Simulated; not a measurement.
Given:

EuAgAs:
```yaml
crystal:
  lattice:
    - [4.51513, 0.00000, 0.00000]
    - [-2.25757, 3.91022, 0.00000]
    - [0.00000, 0.00000, 8.04324]
  atoms:
    - { symbol: Eu, position: [0.00000, 0.00000, 0.00000] }
    - { symbol: Eu, position: [0.00000, 0.00000, 0.50000] }
    - { symbol: As, position: [0.33333, 0.66667, 0.25000] }
    - { symbol: As, position: [0.66667, 0.33333, 0.75000] }
    - { symbol: Ag, position: [0.33333, 0.66667, 0.75000] }
    - { symbol: Ag, position: [0.66667, 0.33333, 0.25000] }
```
The run is spin-polarised.

This is the r²SCAN-relaxed structure.

Problem. All from the unnamed program at the r²SCAN level (PAW), unless another level is named. Give the magnetic order.

Solution. ferromagnetic.

Problem. And the Bader charges?

Solution. Eu +1.38, As -1.12, Ag -0.26 e.

Space group P6_3/mmc. The workflow started from an entry of the Crystallography Open Database (COD). Its standing as an ambient phase is unchecked. Symmetry was held in the r²SCAN relaxation; its stability against distortions is not shown here. Spin order of the final state: ferromagnetic, chosen from 2 collinear starts compared on coarse meshes (ties went to the first, and starts can fall back to one state), not a proven ground state. Caveat: open 4f shells can settle in a state that is not the lowest. Other orbital occupations within this spin state were not tried. No Hubbard U is applied. Spin–orbit coupling is left out wherever it is not named.

Potentials: the later of the program's two PAW sets.
